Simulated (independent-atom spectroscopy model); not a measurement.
## KSrSmWO₆: photoelectron survey

Material: KSrSmWO₆, density 6.036 g/cm³ (from a DFT-relaxed cell). Simulated without chemical shifts from Dirac-Slater cross sections, dipole angular factors and TPP-2M paths; analyser transmission is flat. The TPP-2M gap parameter is set to 0, which shortens the paths if the solid is an insulator. At this photon energy non-dipole terms are ignored and TPP-2M is extrapolated. Listed are full shells bound by more than 14 eV, with kinetic energy above 150 eV and area above 1 % of the strongest (a doublet is listed only if both partners pass the cuts on binding and kinetic energy, and then whole if its stronger partner passes 1 %); Auger lines and the 2s levels of N, O and F are left out, and shallow levels are bands in real solids.

Conditions: photon energy 9251.7 eV, 54.7° between source and analyser.

```
binding energy (eV)  assignment  relative intensity
               21.3       Sm 5p                 2.1
               36.8     W 5p3/2                 2.8
               37.4       Sm 5s                 1.2
               45.3     W 5p1/2                 1.8
               75.6        W 5s                 2.0
              129.0       Sm 4d                 6.1
              243.5     W 4d5/2                10.3
              247.4    Sm 4p3/2                 9.6
              255.9     W 4d3/2                 7.9
              265.6    Sm 4p1/2                 5.7
              270.0    Sr 3p3/2                 4.9
              280.3    Sr 3p1/2                 2.7
              347.2       Sm 4s                 6.6
              358.7       Sr 3s                 6.4
              378.6        K 2s                 3.9
              423.6     W 4p3/2                18.7
              490.4     W 4p1/2                11.1
              532.0        O 1s                10.2
              594.1        W 4s                10.4
             1083.4    Sm 3d5/2                16.5
             1110.9    Sm 3d3/2                12.2
             1419.8    Sm 3p3/2                40.1
             1541.0    Sm 3p1/2                23.3
             1723.0       Sm 3s                23.6
             1809.0     W 3d5/2                44.9
             1872.0     W 3d3/2                33.8
             1940.0    Sr 2p3/2                27.8
             2007.0    Sr 2p1/2                15.6
             2216.0       Sr 2s                31.1
             2281.0     W 3p3/2                68.9
             2575.0     W 3p1/2                38.8
             2820.0        W 3s                31.1
             3608.4        K 1s                38.1
             6716.0    Sm 2p3/2               100.0
             7312.0    Sm 2p1/2                48.3
             7737.0       Sm 2s                26.9
```

Question: How do the shares of the listed intensity compare with the atomic fractions?

Answer: Sm: 43.2 % of the intensity, 10.0 % of the atoms; W: 37.9 % of the intensity, 10.0 % of the atoms; Sr: 11.9 % of the intensity, 10.0 % of the atoms; K: 5.6 % of the intensity, 10.0 % of the atoms; O: 1.4 % of the intensity, 60.0 % of the atoms. Subshell cross sections and mean free paths differ from peak to peak.
